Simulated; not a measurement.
hypothetical W2N (space group P4/mmm)

```
CELL_PARAMETERS angstrom
      2.94052     0.00000     0.00000
      0.00000     2.94052     0.00000
      0.00000     0.00000     4.12916
ATOMIC_POSITIONS crystal
  W  0.00000 0.00000 0.00000
  W  0.50000 0.50000 0.50000
  N  0.50000 0.50000 0.00000
```

All values below come from LDA (plane waves to 420 eV, PAW, scalar-relativistic). Harmonic phonons by density-functional perturbation theory on a 16×16×12 k mesh, in cm⁻¹ and rounded to 5; i marks imaginary ones, q is in fractions of the reciprocal vectors of the cell shown, and the three acoustic modes at Γ are left out. Spin-orbit coupling is left out, though W is heavy. The relaxation of W2N began in P4/nmm and ended in this group. W2N is run without spin polarisation. W2N was placed on the given prototype; in this space group it isn't among the measured cells at hand, so it is a hypothetical phase, unless it forms under other conditions. W2N was relaxed with its symmetry unable to fall.

Task: Is the structure dynamically stable at Γ, X = (0.5, 0.0, 0.0), M = (0.5, 0.5, 0.0), Z = (0.0, 0.0, 0.5)?

Result: Unstable at this level: the lowest mode is 200i cm⁻¹ at M = (0.5, 0.5, 0.0).

Task: Predict the phonon wavenumbers at Γ, X = (0.5, 0.0, 0.0), M = (0.5, 0.5, 0.0), Z = (0.0, 0.0, 0.5).

Result: 
```
q                                               wavenumbers (cm⁻¹)
-------------------  ---------------------------------------------
Γ                                      70 (×2), 105, 515 (×2), 585
X = (0.5, 0.0, 0.0)     70, 105, 105, 130, 160, 180, 570, 705, 725
M = (0.5, 0.5, 0.0)  200i (×2), 125i, 40i (×2), 130, 550 (×2), 575
Z = (0.0, 0.0, 0.5)    100 (×2), 115 (×2), 120, 195, 540 (×2), 710
```
